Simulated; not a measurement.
**HfRu3: course of a relaxation**

All numbers below come from an electronic-structure code, DFT PBEsol, scalar-relativistic, plane waves, PAW. Run with 420 eV cutoff, 12×12×12 k-mesh, Gaussian smearing of 0.10 eV, no spin polarisation.

What was changed in HfIr3: Ir → Ru on all its sites, cell and atoms relaxed.

Spin–orbit coupling is left out, which can shift energies with elements as heavy as these.

Command:

```bash
dft run input.yaml --threads 1 --pin off --max-ram 2560MiB --backend cpu --events-out ev --progress --plain --runs-dir out
```

Input:

```yaml
crystal:
  lattice:
    - [3.9003047929, 0.0, 0.0]
    - [0.0, 3.9003047929, 0.0]
    - [0.0, 0.0, 3.9003047929]
  atoms:
    - { symbol: Hf, position: [0.0, 0.0, 0.0] }
    - { symbol: Ru, position: [0.0, 0.5, 0.5] }
    - { symbol: Ru, position: [0.5, 0.0, 0.5] }
    - { symbol: Ru, position: [0.5, 0.5, 0.0] }
basis:
  ecutwfc: 420
kpoints:
  mp_grid: { grid: [12, 12, 12] }
hamiltonian:
  xc: pbesol
scf:
  occupations: { method: gaussian, width: 0.1 }
output:
  forces: true
  stress: true
  eigenvalues: true
relax:
  adjacent_minimum: "off"
  f_tol: 0.01
  max_steps: 60
  cell: { stress_tol: 0.1 }
```

F is the free energy. Steps run on the plane waves of an earlier cell, but the last one, and at times one on the way, on a freshly chosen basis, so a repeated geometry can differ a little in energy.

Steps:

```csv
step,F − F(1) (eV),largest force component (eV/Å),V (Å³/atom),P (GPa)
1,0.0000,0.000,14.833,0.42
2,0.0003,0.000,14.894,-0.63
3,-0.0001,0.000,14.857,0.00
4,-0.0001,0.000,14.857,0.00
```

Relaxed structure:

```xyz
4
Lattice="3.9024 0.0000 0.0000 0.0000 3.9024 0.0000 0.0000 0.0000 3.9024" Properties=species:S:1:pos:R:3 pbc="T T T"
Hf    0.0000    0.0000    0.0000
Ru    0.0000    1.9512    1.9512
Ru    1.9512    0.0000    1.9512
Ru    1.9512    1.9512    0.0000
```

It takes space group Pm-3m (No. 221, cubic). The conventional cell has a = 3.902 Å, b = 3.902 Å, c = 3.902 Å, α = 90.00°, β = 90.00°, γ = 90.00°. Hf (site symmetry m-3m) has 12 Ru at 2.76 Å as nearest neighbours. Ru (site symmetry 4/mmm) has 4 Hf at 2.76 Å and 8 Ru at 2.76 Å as nearest neighbours.

The run converged. The run took 43 s on 1 thread of Arm Neoverse V2 (shared host), peak memory 0.46 GiB.